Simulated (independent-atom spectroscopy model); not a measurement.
**X-ray reflectivity of PbS / NbN / V / LiF / MgO**

Simulated: specular X-ray reflectivity by Parratt recursion with Névot-Croce roughness and Henke factors; no beam divergence or background; θ is the grazing angle of incidence, not 2θ. Photon energy 8047.8 eV; layers from the top.

```tsv
layer	density (g/cm³)	thickness (nm)	roughness of its top (nm)
PbS	6.68	4.55	0.72
NbN	7.42	15.7	0.65
V	5.23	48.8	0.86
LiF	2.44	1.96	0.65
MgO	3.58	substrate	0.65
```

(θ (°), log₁₀ R): (0.060, -0.01), (0.070, -0.02), (0.080, -0.02), (0.090, -0.02), (0.100, -0.03), (0.110, -0.03), (0.120, -0.03), (0.130, -0.03), (0.140, -0.04), (0.150, -0.04), (0.160, -0.04), (0.170, -0.05), (0.180, -0.05), (0.190, -0.05), (0.200, -0.06), (0.210, -0.06), (0.220, -0.06), (0.230, -0.07), (0.240, -0.07), (0.250, -0.08), (0.260, -0.09), (0.270, -0.09), (0.280, -0.10), (0.290, -0.11), (0.300, -0.12), (0.310, -0.13), (0.320, -0.14), (0.330, -0.16), (0.340, -0.19), (0.350, -0.23), (0.360, -0.27), (0.370, -0.34), (0.380, -0.44), (0.390, -0.60), (0.400, -0.79), (0.410, -1.03), (0.420, -1.46), (0.430, -1.96), (0.440, -1.80), (0.450, -1.71), (0.460, -1.77), (0.470, -1.69), (0.480, -1.53), (0.490, -1.51), (0.500, -1.65), (0.510, -1.93), (0.520, -2.12), (0.530, -2.10), (0.540, -2.16), (0.550, -2.52)

The reflectivity stays below one half from 0.37° on. Away from its ends the grid shows 3 minima deeper than 0.02 in log₁₀ R, and log₁₀ R is -2.5 at 0.55°.
